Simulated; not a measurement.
IrO2 (rutile, P4_2/mnm) under volume change, PBEsol (plane waves, PAW), shape and atoms relaxed at each volume.

```
V (Å³/atom)  E − E(relaxed) (meV/atom)  P (GPa)
-----------  -------------------------  -------
9.564                             92.2    34.08
9.879                                ?        ?
10.194                             9.1     9.52
10.510                             0.0     0.00
10.825                             8.1    -8.02
11.140                            30.7   -14.77
11.455                               ?        ?
```

Question: Fill in the missing entries.

Answer: 
- 11.455, E − E(relaxed) (meV/atom): 65.5
- 11.455, P (GPa): -20.42
- 9.879, E − E(relaxed) (meV/atom): 38.6
- 9.879, P (GPa): 20.78

Question: What does a third-order Birch–Murnaghan fit give for V₀, B₀ and B′?

Answer: V₀ = 10.51 Å³/atom, B₀ = 290 GPa, B′ = 4.7.

The PBEsol relaxation kept the symmetry of its start. The run is not spin-polarised. Scalar-relativistic: spin–orbit coupling is off unless named, which matters more the heavier the elements.

Potentials: the earlier of the program's two PAW sets. The files were generated under PBE; for other functionals the program regenerates the frozen cores, and for LDA and PBEsol the local potential too.
